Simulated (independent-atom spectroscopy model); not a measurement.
X-ray fluorescence of Mn₅Fe₅Si₂C₂

Material: Mn₅Fe₅Si₂C₂, density 7.251 g/cm³ (from a DFT-relaxed cell). Calculated with the Sherman equation for a thick sample under monochromatic light: primary fluorescence only, ideal detector. Only a fixed set of main lines is modelled (Kα, Kβ; from Sc Lℓ, Lη, Lα, Lβ1-4,6,15, Lγ1-3; from Gd Mα and Mβ, which are rough), and Siegbahn partners within 80 eV are merged at their weighted mean. Lines under 1 keV or 0.3 % are left out.

Input settings:

```yaml
task: "xrf"
elements: ["Mn", "Fe", "Si", "C"]
counts: [5, 5, 2, 2]
density: 7.251   # g/cm^3
photon_energy: 20.216   # keV
incidence_angle: 60   # deg
take_off_angle: 40   # deg
```

Conditions: 20.216 keV photons, incidence 60°, take-off 40° from the surface.

```tsv
energy (keV)	assignment	relative intensity	depth (μm)
5.895	Mn Kα1,2	64.8	8.7
6.400	Fe Kα1,2	100.0	10
6.490	Mn Kβ1,3	10.8	11
7.058	Fe Kβ1,3	5.4	4.2
```

The depth is the 1/e sampling depth of each line in this geometry.

No peak is listed for Si, C: its lines are not excited, lie outside the range or fall under the cut.
